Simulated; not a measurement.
TeO2:
Space group P2₁2₁2₁ (No. 19); a = 4.435 Å, b = 4.884 Å, c = 8.780 Å, α = β = γ = 90.00°

```csv
atom,site,symmetry,x,y,z
Te,4a,1,0.3815,0.0323,0.6025
O,4a,1,0.2740,0.3568,0.4601
O,4a,1,0.1707,0.7533,0.2751
```

Relaxed with r²SCAN.

### Question
Which orbitals make up the states near the band edges in r²SCAN in a plane-wave PAW code?

### Answer
Top 1 eV of the valence band: O 2p 75 %, Te 5p 12 %, Te 5s 11 %. Bottom 1 eV of the conduction band: Te 5p 67 %, O 2p 15 %, O 2s 10 %, outside the projected shells 6 %. Projections are on Löwdin-orthogonalised atomic valence shells; empty p or d shells of many metals are not among them.

### Question
Tabulate the density of states.

### Answer
States/eV per cell of 12 atoms, in 0.25 eV bins, energy from the valence-band maximum.

```csv
E (eV),total,O 2p,Te 5p,Te 5s
-7.85,0.57,0.16,0.06,0.26
-7.60,0.36,0.10,0.03,0.16
-7.35,0.24,0.06,0.02,0.11
-7.10,0.10,0.03,0.01,0.05
-6.85,0.00,0.00,0.00,0.00
-6.60,3.11,2.05,0.94,0.05
-6.35,5.04,3.30,1.50,0.11
-6.10,5.76,3.76,1.70,0.14
-5.85,3.67,2.26,1.07,0.19
-5.60,6.04,3.69,1.75,0.34
-5.35,4.89,3.00,1.42,0.25
-5.10,4.42,2.70,1.32,0.19
-4.85,5.08,3.15,1.51,0.17
-4.60,5.93,3.88,1.56,0.15
-4.35,3.95,2.61,1.01,0.12
-4.10,4.90,3.32,1.13,0.20
-3.85,8.43,5.99,1.72,0.27
-3.60,6.30,4.69,1.12,0.13
-3.35,7.52,5.74,1.22,0.15
-3.10,5.75,4.45,0.83,0.14
-2.85,7.76,6.26,0.92,0.19
-2.60,8.36,7.02,0.74,0.21
-2.35,6.00,5.40,0.31,0.09
-2.10,11.72,10.72,0.45,0.15
-1.85,12.16,11.11,0.46,0.19
-1.60,15.02,13.97,0.45,0.24
-1.35,16.78,15.73,0.46,0.24
-1.10,6.76,5.99,0.34,0.28
-0.85,10.28,8.55,0.77,0.74
-0.60,4.19,3.04,0.54,0.50
-0.35,9.01,6.24,1.33,1.17
-0.10,3.15,2.14,0.46,0.46
0.15,0.00,0.00,0.00,0.00
0.40,0.00,0.00,0.00,0.00
0.65,0.00,0.00,0.00,0.00
0.90,0.00,0.00,0.00,0.00
1.15,0.00,0.00,0.00,0.00
1.40,0.00,0.00,0.00,0.00
1.65,0.00,0.00,0.00,0.00
1.90,0.00,0.00,0.00,0.00
2.15,0.00,0.00,0.00,0.00
2.40,0.00,0.00,0.00,0.00
2.65,0.00,0.00,0.00,0.00
2.90,0.00,0.00,0.00,0.00
3.15,0.00,0.00,0.00,0.00
3.40,0.00,0.00,0.00,0.00
3.65,1.33,0.17,0.90,0.02
3.90,6.70,0.97,4.51,0.09
4.15,6.42,1.02,4.27,0.08
4.40,3.19,0.55,2.08,0.04
4.65,5.19,0.97,3.30,0.09
4.90,4.82,0.95,3.04,0.07
5.15,4.37,0.92,2.74,0.06
5.40,3.71,0.85,2.23,0.08
5.65,4.98,1.18,2.95,0.13
5.90,5.81,1.48,3.33,0.21
6.15,2.12,0.55,1.19,0.09
6.40,5.61,1.56,3.15,0.20
6.65,8.28,2.34,4.57,0.33
6.90,2.15,0.62,1.16,0.09
7.15,7.69,2.26,3.98,0.48
7.40,7.58,2.24,3.95,0.47
7.65,7.42,2.20,3.83,0.48
7.90,6.79,2.06,3.31,0.56
8.15,1.53,0.49,0.74,0.16
```

Space group P2_12_12_1. The workflow started from a Materials Project entry (that database holds measured and hypothetical structures alike); the Crystallography Open Database files this formula in space group No. 19, but the cells were not matched. Its standing as an ambient phase is unchecked. Symmetry was held in the r²SCAN relaxation; its stability against distortions is not shown here. Scalar-relativistic: spin–orbit coupling is off unless named, which matters more the heavier the elements.

Potentials: the earlier of the program's two PAW sets.
